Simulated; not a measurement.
GaNi₃C (anti-perovskite, Pm-3m), PBE in a plane-wave PAW code, all energies at zero smearing, with the estimated change up to a 700 eV cutoff added, with one set of potentials and settings (totals compare only within such a set). Cell of 5 atoms (1 Ga, 1 C, 3 Ni): -21553.519 eV.

```csv
element,reference phase,E (eV/atom)
Ga,"Cmce, 4 atoms in the cell",-3783.0259
C,"P6_3/mmc, 4 atoms in the cell",-250.9463
Ni,"Fm-3m, 1 atoms in the cell, spin-polarised",-5839.7295
```

Formation energy per atom, worked out: (-21553.519 − 1×(-3783.0259) − 1×(-250.9463) − 3×(-5839.7295))/5 = -0.072 eV/atom (-7 kJ per mol of atoms), at 0 K, without zero-point energy or fitted corrections.

A made-up cell: these elements were put on the sites of a structure type; the Crystallography Open Database copy checked does not list it. Its standing as an ambient phase is unchecked. Symmetry was held in the PBE relaxation; whether a distortion lowers the energy is not shown. The workflow began spin-polarised and lost its moments. The references are the lowest solids computed at this level, not always the standard phases.

Potentials: the earlier of the program's two PAW sets.
